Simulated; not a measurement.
TePb (NiAs type, space group No. 194), the unnamed program at the PBEsol level (PAW), all energies at zero smearing, with the estimated change up to a 700 eV cutoff added, with one set of potentials and settings (totals compare only within such a set). Cell of 8 atoms (4 Te, 4 Pb): -74628.442 eV.

```json
[
 {"element": "Te", "reference phase": "P3_121, 3 atoms in the cell", "E (eV/atom)": "-6901.5142"},
 {"element": "Pb", "reference phase": "Fm-3m, 1 atoms in the cell", "E (eV/atom)": "-11754.9486"}
]
```

Formation energy per atom, worked out: (-74628.442 − 4×(-6901.5142) − 4×(-11754.9486))/8 = -0.324 eV/atom (-31 kJ per mol of atoms), at 0 K, without zero-point energy or fitted corrections.

Space group P6_3/mmc (NiAs type). The workflow started from a Materials Project entry (that database holds measured and hypothetical structures alike); the Crystallography Open Database copy checked does not list it. It is not the phase usual at ambient conditions (space group No. 225). The PBEsol relaxation kept the symmetry of its start; its stability against distortions is not shown here. The references are the lowest solids computed at this level, not always the standard phases. Scalar-relativistic: spin–orbit coupling is off unless named, which matters more the heavier the elements.

Potentials: the later of the program's two PAW sets.
